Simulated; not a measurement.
Cs2NaFeF6:
```yaml
crystal:
  lattice:
    - [0.00000, 4.35812, 4.35812]
    - [4.35812, 0.00000, 4.35812]
    - [4.35812, 4.35812, 0.00000]
  atoms:
    - { symbol: Cs, position: [0.75000, 0.75000, 0.75000] }
    - { symbol: Cs, position: [0.25000, 0.25000, 0.25000] }
    - { symbol: Na, position: [0.50000, 0.50000, 0.50000] }
    - { symbol: Fe, position: [0.00000, 0.00000, 0.00000] }
    - { symbol: F, position: [0.77520, 0.22480, 0.77520] }
    - { symbol: F, position: [0.22480, 0.77520, 0.22480] }
    - { symbol: F, position: [0.77520, 0.22480, 0.22480] }
    - { symbol: F, position: [0.22480, 0.77520, 0.77520] }
    - { symbol: F, position: [0.77520, 0.77520, 0.22480] }
    - { symbol: F, position: [0.22480, 0.22480, 0.77520] }
```

Relaxed with r²SCAN. The run started spin-polarised and ended ferromagnetic, with 5.0 μB per cell.

Task: Which orbitals make up the states near the band edges at the r²SCAN level (PAW)?

Result: Top 1 eV of the valence band: F 2p 62 %, Fe 3d 36 %. Bottom 1 eV of the conduction band: Fe 3d 89 %, F 2p 10 %. Projections are on Löwdin-orthogonalised atomic valence shells; empty p or d shells of many metals are not among them.

Task: Tabulate the density of states.

Result: States/eV per cell of 10 atoms, in 0.25 eV bins, energy from the valence-band maximum.

```csv
E (eV),total,F 2p,Cs 5p,Fe 3d
-6.27,0.00,0.00,0.00,0.00
-6.02,1.92,0.41,1.32,0.18
-5.77,9.27,1.70,6.65,0.80
-5.52,15.97,2.40,12.51,0.85
-5.27,20.13,3.75,12.10,3.92
-5.02,8.64,0.76,7.05,0.67
-4.77,0.29,0.18,0.08,0.00
-4.52,6.27,3.58,0.40,1.78
-4.27,8.94,2.04,1.87,4.82
-4.02,4.57,2.74,0.36,1.08
-3.77,0.03,0.03,0.00,0.00
-3.52,5.97,5.19,0.13,0.44
-3.27,13.35,11.59,0.37,1.14
-3.02,11.24,10.24,0.37,0.36
-2.77,6.46,5.66,0.40,0.27
-2.52,5.13,4.01,0.59,0.47
-2.27,5.39,4.71,0.30,0.22
-2.02,19.12,18.04,0.37,0.39
-1.77,26.04,23.91,0.82,0.99
-1.52,28.35,25.41,1.46,1.25
-1.27,6.92,6.39,0.33,0.17
-1.02,0.00,0.00,0.00,0.00
-0.77,0.00,0.00,0.00,0.00
-0.52,0.00,0.00,0.00,0.00
-0.27,2.24,1.32,0.01,0.82
-0.02,5.76,3.62,0.01,2.03
0.23,0.00,0.00,0.00,0.00
0.48,0.00,0.00,0.00,0.00
0.73,0.00,0.00,0.00,0.00
0.98,0.00,0.00,0.00,0.00
1.23,0.00,0.00,0.00,0.00
1.48,0.00,0.00,0.00,0.00
1.73,0.00,0.00,0.00,0.00
1.98,0.00,0.00,0.00,0.00
2.23,0.00,0.00,0.00,0.00
2.48,0.00,0.00,0.00,0.00
2.73,0.00,0.00,0.00,0.00
2.98,12.00,1.25,0.00,10.68
3.23,0.00,0.00,0.00,0.00
3.48,0.00,0.00,0.00,0.00
3.73,0.00,0.00,0.00,0.00
3.98,0.13,0.02,0.00,0.10
4.23,7.87,1.68,0.01,5.90
4.48,0.00,0.00,0.00,0.00
4.73,0.00,0.00,0.00,0.00
4.98,0.00,0.00,0.00,0.00
5.23,0.00,0.00,0.00,0.00
5.48,0.00,0.00,0.00,0.00
5.73,0.00,0.00,0.00,0.00
5.98,0.00,0.00,0.00,0.00
6.23,0.00,0.00,0.00,0.00
6.48,0.00,0.00,0.00,0.00
6.73,0.03,0.00,0.00,0.00
6.98,0.14,0.00,0.00,0.00
7.23,0.28,0.01,0.00,0.00
7.48,0.41,0.01,0.01,0.00
7.73,0.56,0.02,0.01,0.00
```

Space group Fm-3m. The first step of the workflow began from a Materials Project structure, measured or hypothetical; the Crystallography Open Database copy checked does not list it. COD files the formula under space group No. 166, so this cell is another polymorph or a model. Whether it is the stable phase at ambient conditions was not checked. Symmetry was held in the r²SCAN relaxation; whether a distortion lowers the energy is not shown. The final state is ferromagnetic, chosen from 3 collinear starts compared on coarse meshes (ties went to the first, and starts can fall back to one state), not a proven ground state. Other orbital occupations within this spin state were not tried. No Hubbard U is applied. Scalar-relativistic: spin–orbit coupling is off unless named, which matters more the heavier the elements.

Potentials: the later of the program's two PAW sets.
